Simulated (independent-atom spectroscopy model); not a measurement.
Calculated: specular X-ray reflectivity by Parratt recursion with Névot-Croce roughness and Henke factors; no beam divergence or background; θ is the grazing angle of incidence, not 2θ. Photon energy 6930.3 eV (λ = 1.7890 Å).

Task: A film of Ni lies on SrTiO₃ (density 5.12 g/cm³, roughness 0.98 nm). What thickness, density and surface roughness give this curve?

```csv
θ (°),log₁₀ R
0.1,-0.01
0.15,-0.01
0.2,-0.01
0.25,-0.01
0.3,-0.02
0.35,-0.03
0.4,-0.05
0.45,-0.13
0.5,-0.38
0.55,-1.05
0.6,-1.73
0.65,-1.46
0.7,-1.46
0.75,-1.70
0.8,-2.12
0.85,-2.53
0.9,-2.47
0.95,-2.35
1,-2.38
1.05,-2.54
1.1,-2.82
1.15,-3.12
1.2,-3.19
1.25,-3.12
1.3,-3.10
1.35,-3.18
1.4,-3.35
1.45,-3.56
1.5,-3.73
1.55,-3.77
1.6,-3.75
1.65,-3.78
1.7,-3.87
1.75,-4.01
1.8,-4.17
1.85,-4.28
1.9,-4.33
1.95,-4.36
2,-4.41
2.05,-4.50
2.1,-4.62
2.15,-4.74
2.2,-4.83
2.25,-4.90
2.3,-4.96
2.35,-5.02
2.4,-5.11
2.45,-5.21
2.5,-5.31
2.55,-5.40
2.6,-5.48
2.65,-5.55
2.7,-5.63
2.75,-5.72
2.8,-5.81
2.85,-5.90
2.9,-5.99
2.95,-6.08
3,-6.16
3.05,-6.25
```

Result: The curve was made with thickness 14.3 nm, density 8.66 g/cm³ and roughness 0.55 nm. In a fit the fringe spacing fixes the thickness, the fringe contrast, and the critical angle where the film's is the higher one, the density, and the decay at high angle the roughness. Three successive clear minima on this grid, from 0.6° to 1.2°, give λ/(2Δsin θ) ≈ 17 nm without a refraction correction.
